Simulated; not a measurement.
Unnamed-code input:

Unnamed-code input:
```yaml
crystal:
  lattice:
    - [4.7847529334, 0.0, 0.0]
    - [-2.3923764667, 4.1437175911, 0.0]
    - [0.0, 0.0, 15.4922875412]
  atoms:
    - { symbol: K, position: [0.0, 0.0, 0.0] }
    - { symbol: K, position: [0.0, 0.0, 0.5] }
    - { symbol: K, position: [0.3333333333, 0.6666666667, 0.75] }
    - { symbol: K, position: [0.6666666667, 0.3333333333, 0.25] }
kpoints:
  mp_grid: { grid: [10, 10, 3] }
  band_path:
    path:
      - [[0.0, 0.0, 0.0], [0.5, 0.0, 0.0], [0.3333333333, 0.3333333333, 0.0], [0.0, 0.0, 0.0], [0.0, 0.0, 0.5], [0.5, 0.0, 0.5], [0.3333333333, 0.3333333333, 0.5], [0.0, 0.0, 0.5]]  # Γ-M-K-Γ-A-L-H-A
      - [[0.5, 0.0, 0.5], [0.5, 0.0, 0.0]]  # L-M
      - [[0.3333333333, 0.3333333333, 0.5], [0.3333333333, 0.3333333333, 0.0]]  # H-K
    npoints: 12
hamiltonian:
  xc: r2scan
  pseudopotentials: { kind: paw }
scf:
  n_extra_bands: 8
  convergence: { dr2_threshold: 0.0000000001 }
  occupations: { method: gaussian, width: 0.1 }
checkpoint: { write: metal.run }
output:
  forces: true
  stress: true
  eigenvalues: true
  cutoff_correction: 700 eV
  dos:
    e_range: [-15.0, 12.0]
    de: 0.05
    nscf_kmesh: { grid: [15, 15, 4] }
    projected: { site_lists: { cell: [K] } }
```

Output (shortened):

```
Pseudopotentials: kind: paw
Pseudopotential: K, paw, valence charge 9
Functional definition: r2SCAN
Crystal: 4 atoms, lattice volume = 307.160 Å³
Basis set: ecut = 500 eV, 7815 PW (Γ), exchange–correlation on 144×144×480 points (64 copies of the dense FFT grid, shifted against one another)
Bands: 26, of which v1, the nominal top of the filled ones, is band 18 counted from 1 (17 counted from 0)
Symmetry: 24 space group operations
Space group: P63/mmc (ITA 194), of the structure as read, at distance tolerance 6.7e-5 Å
k-points: 28 of 300
PAW frozen core: K, regenerated for the run's functional
Initial wavefunctions: pseudopotential atomic-orbital guess
Eigensolver: davidson
Functional: x = r2scan, c = r2scan; τ floored in thin density (d = 2e-4 eV/Å³)
SCF iter   1: F=—  HF=-6169.921784 eV  |F-HF|=—  |Δ(HF+E_count)|=         —  Δρ=2.18e-3  dr2=6.08e-3  dr2_τ=5.21e-4  ethr=1.77e-3  ⟨swp⟩=7.6  Hψ=3705  notcnv=0  defer=2
all-band conjugate gradients solve this SCF's bands
preconditioner: auto → Kerker (q_TF=auto, 1.909 Å⁻¹)
SCF iter   2: F=—  HF=-6169.920977 eV  |F-HF|=—  |Δ(HF+E_count)|=   8.07e-4  Δρ=1.14e-3  dr2=2.00e-3  dr2_τ=6.27e-5  ethr=1.69e-5  ⟨swp⟩=2.9  Hψ=1566  notcnv=0  defer=56
SCF iter   3: F=—  HF=-6169.923131 eV  |F-HF|=—  |Δ(HF+E_count)|=   2.15e-3  Δρ=1.92e-4  dr2=3.15e-4  dr2_τ=2.17e-6  ethr=5.56e-6  ⟨swp⟩=2.1  Hψ=1031  notcnv=0  defer=56
SCF iter   4: F=—  HF=-6169.923150 eV  |F-HF|=—  |Δ(HF+E_count)|=   1.94e-5  Δρ=6.00e-5  dr2=1.70e-5  dr2_τ=2.89e-7  ethr=8.74e-7  ⟨swp⟩=2.9  Hψ=1062  notcnv=0  defer=56
SCF iter   5: F=—  HF=-6169.923137 eV  |F-HF|=—  |Δ(HF+E_count)|=   1.34e-5  Δρ=2.26e-5  dr2=4.93e-6  dr2_τ=9.60e-8  ethr=4.73e-8  ⟨swp⟩=2.2  Hψ=1056  notcnv=0  defer=56
SCF iter   6: F=—  HF=-6169.923144 eV  |F-HF|=—  |Δ(HF+E_count)|=   7.46e-6  Δρ=7.78e-6  dr2=4.12e-7  dr2_τ=1.45e-8  ethr=1.37e-8  ⟨swp⟩=2.1  Hψ=1029  notcnv=0  defer=56
SCF iter   7: F=—  HF=-6169.923230 eV  |F-HF|=—  |Δ(HF+E_count)|=   8.54e-5  Δρ=1.69e-6  dr2=2.90e-8  dr2_τ=2.81e-10  ethr=1.14e-9  ⟨swp⟩=2.9  Hψ=1063  notcnv=0  defer=56
SCF iter   8: F=—  HF=-6169.923230 eV  |F-HF|=—  |Δ(HF+E_count)|=   4.19e-9  Δρ=3.43e-7  dr2=8.41e-10  dr2_τ=2.14e-11  ethr=8.04e-11  ⟨swp⟩=2.0  Hψ=1046  notcnv=0  defer=56
SCF iter   9: F=-6169.923230 eV  HF=-6169.923230 eV  |F-HF|=2.73e-11  |Δ(HF+E_count)|=  4.04e-10  Δρ=9.65e-8  dr2=8.58e-11  dr2_τ=8.33e-13  ethr=1.00e-12  ⟨swp⟩=10.7  Hψ=3531  notcnv=0
SCF 1 converged in 9 iterations: F = -6169.923230 eV  dr2 = 8.58e-11
NSCF: frozen V_eff on 111 k-points
NSCF: frozen V_eff on 81 k-points
SCF converged after 9 iterations
Free energy (F): -6169.923230 eV
Harris-Foulkes:  -6169.923230 eV  (|F-HF|=2.73e-11)
Internal energy: -6169.909949 eV  (E = F + TS)
E sigma→0 (E₀):  -6169.916589 eV
Entropy (-TS):   -0.013281 eV (-3.320 meV/atom)
Estimated correction to a cutoff of 700 eV: -0.002540 eV
Fermi energy:    1.622676 eV
--- Per-component energies (eV) ---
  E_band       = -604.504001
  E_kinetic    = 1008.605726
  E_local      = -3054.316656  (includes V_loc(G=0)·N_el)
  E_nonlocal   = 51.045216
  E_hartree    = 1091.039283
  E_xc         = -528.822786
  E_vxc        = -735.992012  (∫ρ·V_xc dr)
  E_paw        = -3151.573147  (= ΣΔE_a)
  E_vpaw       = -100.668450  (= ΣTr[D̂ρ^β])
  E_aug_tail   = -0.000009  (compensation charges beyond the density's cutoff)
  E_vtau       = 44.743633  (kinetic-family band-sum trace: ∫τ·v_τ [+ j·A + Jᵃ·Aᵃ] dr)
  E_ewald      = -1585.102835
  E_core_change = -0.784740  (= ΣΔE_core)
  E_smearing   = -0.013281  (= −TS)
  E_closure    =  0.000000  (closes the sum)
  Σ components = -6169.923230   (vs F -6169.923230, Δ=0.00e0)
  [band-id]    e_kinetic+e_local+e_nonlocal+2·e_hartree+e_vxc+e_vpaw+e_augmentation_tail+e_vtau = -604.503986   (vs E_band -604.504001, Δ=1.46e-5)
--- Forces (eV/Å), atoms counted from 1 ---
  atom   1  K      0.00000000     0.00000000     0.00000000
  atom   2  K      0.00000000     0.00000000     0.00000000
  atom   3  K      0.00000000     0.00000000     0.00000000
  atom   4  K      0.00000000     0.00000000     0.00000000
  max |Σ_I F_I| component: 0.0 eV/Å
--- Stress (GPa, compression-positive) ---
       -0.000369       0.000000       0.000000
        0.000000      -0.000369       0.000000
        0.000000       0.000000       0.001160
  P = ⅓ Tr σ = 0.0001 GPa (0.001 kbar)
  The stress holds the Pulay correction. Without it, at fixed plane waves, as pw.x and ABINIT print it: P = -0.0033 GPa
  The stress includes an estimate of the error left by incomplete SCF convergence (largest component 0.0000 GPa).
--- Band table (eV; the first three rows and the last of 28) ---
  k-point 0: bands = ["-31.9644", "-31.9628", "-31.9626", "-31.9610", "-14.7012", "-14.6709", "-14.6704", "-14.6480", "-14.6480", "-14.6437", "-14.6437", "-14.6437", "-14.6437", "-14.6396", "-14.6394", "-14.6394", "-0.6075", "0.1407", "0.1411", "2.1183", "2.1409", "4.6417", "4.6551", "6.0167", "6.0167", "6.1218"]
  k-point 1: bands = ["-31.9642", "-31.9636", "-31.9618", "-31.9612", "-14.6971", "-14.6860", "-14.6552", "-14.6474", "-14.6474", "-14.6459", "-14.6459", "-14.6438", "-14.6415", "-14.6415", "-14.6399", "-14.6399", "-0.5221", "-0.2694", "0.6928", "1.3646", "2.9559", "3.8084", "5.4216", "6.0231", "6.0506", "6.0506"]
  k-point 2: bands = ["-31.9641", "-31.9626", "-31.9624", "-31.9609", "-14.6993", "-14.6715", "-14.6710", "-14.6522", "-14.6494", "-14.6468", "-14.6467", "-14.6447", "-14.6447", "-14.6436", "-14.6403", "-14.6400", "-0.5003", "0.2421", "0.2425", "2.2011", "2.2260", "4.6534", "4.6877", "5.6091", "5.7731", "5.7978"]
  k-point 27: bands = ["-31.9606", "-31.9606", "-31.9602", "-31.9602", "-14.6873", "-14.6861", "-14.6854", "-14.6812", "-14.6754", "-14.6742", "-14.6697", "-14.6674", "-14.6597", "-14.6557", "-14.6537", "-14.6519", "2.0501", "2.2444", "2.7452", "2.8250", "2.9209", "2.9482", "3.2276", "3.5698", "3.7188", "3.9488"]
  band table: 26 of 26 bands, residual norms ≤ 1.0e-3 eV
```

Cost: very roughly 110 core-seconds on shared cores.

Space group P6_3/mmc (dhcp (α-La type)). The first step of the workflow began from a Materials Project structure, measured or hypothetical; the Crystallography Open Database copy checked does not list it. It is not the phase usual at ambient conditions (space group No. 229). The r²SCAN relaxation kept the symmetry of its start; whether a distortion lowers the energy is not shown. Axis ratios of metals converge slowly with the k-mesh, so a and c are less sure than the volume.

Potentials: the later of the program's two PAW sets.

The unnamed code is a plane-wave DFT program.
